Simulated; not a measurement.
**Data sheet: CoW (DFT)**

CoW:
```xyz
2
Lattice="0.0000 2.4178 2.4178 2.4178 0.0000 2.4178 2.4178 2.4178 0.0000" Properties=species:S:1:pos:R:3 pbc="T T T"
Co     0.0000     0.0000     0.0000
W      2.4178     2.4178     2.4178
```
The run is spin-polarised; directions of the spins, atom by atom: 0 0.

Space group Fm-3m (No. 225), rock salt; conventional cell a = b = c = 4.8357 Å, α = β = γ = 90.00°.

Method: r²SCAN (plane waves, PAW). The cell and atoms are relaxed at this level. Other levels are named where they apply.

**Cell and energy**

- Volume per atom = 14.13 Å³
- Density = 14.26 g/cm³
- Formation energy from the elements (no fitted shifts) = 1.04 eV/atom

**Electronic structure**

* **Electronic character**: metallic (no gap)
* **Density of states at the Fermi level**: 1.3 states/eV per atom (mean over ±0.08 eV)

**Magnetism**

* **Magnetic order**: ferromagnetic
* **Net moment**: 0.07 μB per atom

**Mechanics**

Bulk modulus (Birch–Murnaghan fit): 250 GPa
Pressure derivative B′: 4.5

**Charges**

Bader charges: Co -0.76, W +0.76 e

The start of the workflow was typed in or built on a structure type; neither database checked (COD, Materials Project) lists it. Whether it is the stable phase at ambient conditions was not checked. Symmetry was held in the r²SCAN relaxation; its stability against distortions is not shown here. Spin order of the final state: ferromagnetic, the only order run, not a proven ground state. Its formation energy is positive at this level, so the cell may be metastable or incomplete. Other orbital occupations within this spin state were not tried. For itinerant 3d metals, meta-GGAs of the SCAN family and hybrids are commonly reported to give too large moments. The references are the lowest solids computed at this level, not always the standard phases. Scalar-relativistic: spin–orbit coupling is off unless named, which matters more the heavier the elements.

Potentials: the later of the program's two PAW sets.
